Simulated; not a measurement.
A starting guess for C:

```
CELL_PARAMETERS angstrom
     -2.21000     2.21000     2.21000
      2.21000    -2.21000     2.21000
      2.21000     2.21000    -2.21000
ATOMIC_POSITIONS crystal
  C  0.50000 0.75000 0.25000
  C  0.25000 0.50000 0.75000
  C  0.75000 0.50000 0.25000
  C  0.50000 0.25000 0.75000
  C  0.25000 0.75000 0.50000
  C  0.75000 0.25000 0.50000
```

Question: What pressure does plane-wave PAW r²SCAN find here?

Answer: -11.5 GPa.

Question: Cell and atoms are relaxed under the start's symmetry. What changes?

Answer: The volume shrinks by 3.5 % and the energy changes by -9 meV/atom; space group Im-3m. Structure at the end of this first relaxation, on a coarse k-mesh:
```
CELL_PARAMETERS angstrom
     -2.18397     2.18397     2.18397
      2.18397    -2.18397     2.18397
      2.18397     2.18397    -2.18397
ATOMIC_POSITIONS crystal
  C  0.50000 0.75000 0.25000
  C  0.25000 0.50000 0.75000
  C  0.75000 0.50000 0.25000
  C  0.50000 0.25000 0.75000
  C  0.25000 0.75000 0.50000
  C  0.75000 0.25000 0.50000
```

The start of the workflow was typed in or built on a structure type; neither database checked (COD, Materials Project) lists it. It is not the phase usual at ambient conditions (space group No. 194, 227). The r²SCAN relaxation kept the symmetry of its start; its stability against distortions is not shown here.

Potentials: the later of the program's two PAW sets.
